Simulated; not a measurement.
ScAl$_{3}$ (Cu3Au type, Pm-3m) at seven volumes, LDA (plane waves, PAW), scaled uniformly. One row is withheld.

```
V (Å³/atom)  P (GPa)
-----------  -------
14.902         11.02
15.394          6.78
15.885          3.13
16.376          0.00
16.868         -2.68
17.359             ?
17.850         -6.93
```

Question: Fit the shown pressures and predict the withheld one.

Answer: Third-order Birch–Murnaghan: P = (3/2)B₀(x^(7/2) − x^(5/2))[1 + (3/4)(B′ − 4)(x − 1)] with x = (V₀/V)^(2/3). Least squares on the six rows gives V₀ = 16.377 Å³/atom, B₀ = 96.16 GPa, B′ = 4.12. At V = 17.359, x = 0.9619 and P = -4.97 GPa. The run itself gave -4.98 GPa.

Symmetry was held in the LDA relaxation. The run is not spin-polarised.

Potentials: the earlier of the program's two PAW sets. The files were generated under PBE; for other functionals the program regenerates the frozen cores, and for LDA and PBEsol the local potential too.
